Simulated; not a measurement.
GaN (zinc blende), relaxed and computed with several functionals (plane waves, PAW).

| functional | a (Å) | gap (eV) | ΔH_f (eV/atom) | B₀ by P(V) fit (GPa) | electron conductivity mass (mₑ) |
|---|---|---|---|---|---|
| PBE | 4.548 | 1.54 | -0.43 | 172 | 0.14 |
| LDA | 4.455 | 1.96 | -0.73 | 202 | 0.18 |
| r²SCAN | [?] | [?] | [?] | [?] | [?] |

**Question.** Complete the blanks.

**Answer.** 
- r²SCAN, a (Å): 4.498
- r²SCAN, gap (eV): 2.17
- r²SCAN, ΔH_f (eV/atom): -0.64
- r²SCAN, B₀ by P(V) fit (GPa): 196
- r²SCAN, electron conductivity mass (mₑ): 0.17

All cells were relaxed under the symmetry of their starts (and spin orders); stability against distortions was not tested throughout. Scalar-relativistic: spin–orbit coupling is off unless named, which matters more the heavier the elements.

Potentials: the later of the program's two PAW sets.

The program is a plane-wave DFT code.

Formation energies count from the lowest solids of the elements computed at the same level, not from gases.
